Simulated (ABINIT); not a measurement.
ABINIT input for BaLiF3, PBE with JTH PAW datasets:

```
pp_dirpath "./pseudo"
pseudos "Ba.GGA_PBE-JTH.xml, Li.GGA_PBE-JTH.xml, F.GGA_PBE-JTH.xml"

acell 3*1.0 angstrom
rprim
    3.988580000000     0.000000000000     0.000000000000
    0.000000000000     3.988580000000     0.000000000000
    0.000000000000     0.000000000000     3.988580000000
ntypat 3
znucl 56 3 9
natom 5
typat 1 2 3 3 3
xred
    0.000000000000     0.000000000000     0.000000000000
    0.500000000000     0.500000000000     0.500000000000
    0.000000000000     0.500000000000     0.500000000000
    0.500000000000     0.000000000000     0.500000000000
    0.500000000000     0.500000000000     0.000000000000
tolsym 1e-5
chksymtnons 0
chkprim 0

ecut 22.5
pawecutdg 45
pawovlp 20
ngkpt 6 6 6
nshiftk 1
shiftk 0 0 0
nband 20
occopt 7
tsmear 0.001
diemac 8
tolvrs 1e-10
nstep 90

nucefg 2
quadmom 0.245 0.0401 0
nucfc 1
prtwf 0
prtden 0
prteig 0
prtebands 0
prtgsr 0
```

The cell comes from the Materials Project (a computed structure). It is BaLiF3 in Pm-3m; whether this form has been observed was not checked. Stability against distortions was not tested.

Each row changes or adds one setting. The quadmom values are sizes without sign and don't touch the SCF cycle. The limit is 90 steps. Cost ratios are rough, from a shared machine.  

```json
[
 {"setting typed": "as in the input", "SCF steps": "11", "k-points": "20", "converged": "yes", "rough cost ratio": "about 1"},
 {"setting typed": "diemac = 16", "SCF steps": "11", "k-points": "20", "converged": "yes", "rough cost ratio": "about 1"},
 {"setting typed": "diemix = 0.4", "SCF steps": "17", "k-points": "20", "converged": "yes", "rough cost ratio": "about 1"},
 {"setting typed": "diemix = 1.0", "SCF steps": "11", "k-points": "20", "converged": "yes", "rough cost ratio": "about 1"},
 {"setting typed": "iscf = 12", "SCF steps": "33", "k-points": "20", "converged": "yes", "rough cost ratio": "about 1"},
 {"setting typed": "iscf = 2", "SCF steps": "45", "k-points": "20", "converged": "yes", "rough cost ratio": "2"},
 {"setting typed": "kptopt = 3", "SCF steps": "11", "k-points": "216", "converged": "yes", "rough cost ratio": "8"},
 {"setting typed": "nline = 2", "SCF steps": "19", "k-points": "20", "converged": "yes", "rough cost ratio": "about 1"},
 {"setting typed": "nline = 8", "SCF steps": "11", "k-points": "20", "converged": "yes", "rough cost ratio": "about 1"},
 {"setting typed": "npulayit = 12", "SCF steps": "11", "k-points": "20", "converged": "yes", "rough cost ratio": "0.5"},
 {"setting typed": "npulayit = 2", "SCF steps": "13", "k-points": "20", "converged": "yes", "rough cost ratio": "about 1"}
]
```

Fewest SCF steps among converged rows: 11 (as in the input, diemac = 16, diemix = 1.0, kptopt = 3, nline = 8, npulayit = 12); most steps: 45 (iscf = 2). Steps of different solvers differ in work.
